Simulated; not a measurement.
The relaxed structure here is a generated cell of Te2Mo: the first start was made by placing the elements on the sites of a structure type, and the end was not matched to a known phase here, so it may be hypothetical. Known forms of Te2Mo include space group No. 194.

The end point of a relaxation of Te₂Mo. Space group P6₂22 (No. 180), AFLOW prototype A2B_hP9_180_j_c (C8, as in SiO2). Method: PBEsol (plane waves to 420 eV, PAW, scalar-relativistic).

```cif
data_Mo3Te6
_chemical_formula_sum 'Mo3 Te6'
_space_group_name_H-M_alt 'P 1'
_space_group_IT_number 1
_cell_length_a 7.81709
_cell_length_b 7.81709
_cell_length_c 8.83432
_cell_angle_alpha 90.000
_cell_angle_beta 90.000
_cell_angle_gamma 120.000
loop_
_space_group_symop_operation_xyz
  'x, y, z'
loop_
_atom_site_label
_atom_site_type_symbol
_atom_site_fract_x
_atom_site_fract_y
_atom_site_fract_z
_atom_site_occupancy
Mo1 Mo 0.50000 0.00000 0.50000 1
Mo2 Mo 0.50000 0.50000 0.83333 1
Mo3 Mo 0.00000 0.50000 0.16667 1
Te1 Te 0.20583 0.41165 0.00000 1
Te2 Te 0.79417 0.20583 0.33333 1
Te3 Te 0.58835 0.79417 0.66667 1
Te4 Te 0.79417 0.58835 0.00000 1
Te5 Te 0.20583 0.79417 0.33333 1
Te6 Te 0.41165 0.20583 0.66667 1
```

For Te2Mo, the volume per atom is 51.95 Å³. The density is 3.74 g/cm³ and the band gap is zero (metallic). The density of states at the Fermi level comes out as about 0.81 states/eV/atom (0.05 eV Fermi–Dirac broadening, 7×7×6 k-mesh) and the shortest distances comes out as Mo–Te 2.52 Å. The k-mesh is 7×7×6.

Band energies at high-symmetry points (eV from the Fermi level; labels of this space group; no spin-orbit coupling), from −5 eV up to 3.1 eV:

```
point                                                                                                                                                                                   energies
-----  -----------------------------------------------------------------------------------------------------------------------------------------------------------------------------------------
Γ                     -4.47 -4.47 -3.62 -3.62 -3.48 -3.39 -3.37 -3.28 -3.28 -2.69 -2.69 -2.47 -2.12 -2.12 -2.08 -1.34 -1.34 -1.14 -0.86 -0.43 -0.43 0.15 0.46 0.46 0.89 1.09 1.09 1.11 1.70 1.70
M      -4.47 -4.15 -3.87 -3.62 -3.45 -3.40 -3.16 -3.14 -3.13 -2.99 -2.71 -2.60 -2.27 -2.16 -2.15 -2.15 -1.23 -0.86 -0.65 -0.60 -0.36 0.46 0.93 1.00 1.15 1.20 1.21 1.27 1.38 2.15 2.22 2.47 2.68
K      -4.48 -4.00 -4.00 -3.62 -3.42 -3.42 -3.17 -3.08 -3.08 -2.94 -2.75 -2.75 -2.31 -2.31 -2.17 -1.63 -1.63 -1.08 -0.73 -0.17 -0.17 0.56 0.56 0.89 1.02 1.02 1.43 1.87 1.87 2.03 2.12 2.20 2.20
A        -4.85 -3.78 -3.78 -3.69 -3.46 -3.46 -3.35 -3.04 -3.04 -2.89 -2.89 -2.77 -2.43 -2.43 -1.54 -1.03 -0.81 -0.78 -0.78 -0.53 -0.53 -0.22 -0.22 -0.17 0.90 0.90 1.71 2.12 2.12 2.16 2.34 2.34
L       -4.50 -4.16 -3.75 -3.54 -3.54 -3.48 -3.15 -3.11 -3.11 -2.94 -2.80 -2.66 -2.45 -2.19 -2.03 -1.78 -1.41 -1.27 -0.40 -0.37 0.06 0.41 0.42 0.65 0.68 1.23 1.43 1.45 1.70 2.34 2.36 2.39 2.80
H        -4.33 -4.33 -3.73 -3.53 -3.53 -3.50 -3.17 -3.05 -3.05 -2.92 -2.92 -2.83 -2.18 -2.02 -2.02 -1.80 -1.80 -1.47 -0.37 0.10 0.10 0.49 0.50 0.50 0.59 1.15 1.15 1.74 1.74 2.34 2.39 2.39 2.61
```

The run was not spin-polarised, so magnetic states were not tried.

The run could not lose the symmetry of its start, so the end can be a saddle point.
